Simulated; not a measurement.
Values for one crystal, relaxed and computed with HSE06 in a plane-wave PAW code; other levels are named.

* **Volume per atom**: 20.21 Å³
* **Band gap**: 2.35 eV (direct)
* **Bulk modulus (Birch–Murnaghan fit)**: 45.9 GPa
* **Valence-band maximum**: at Γ
* **Conduction-band minimum**: at Γ
* **Pressure derivative B′**: 5.1

Which compound is it?
A. CdSe, zinc blende
B. CaS, rock salt
C. CuCl, zinc blende
D. BiB, wurtzite

C, CuCl, zinc blende

Space group F-43m (zinc blende). The HSE06 relaxation kept the symmetry of its start. No spin polarisation was allowed. The hybrid was solved on a coarse mesh, the path and, where they were found, the r²SCAN edge points; its band edges are the extreme levels among these.

Potentials: the later of the program's two PAW sets.
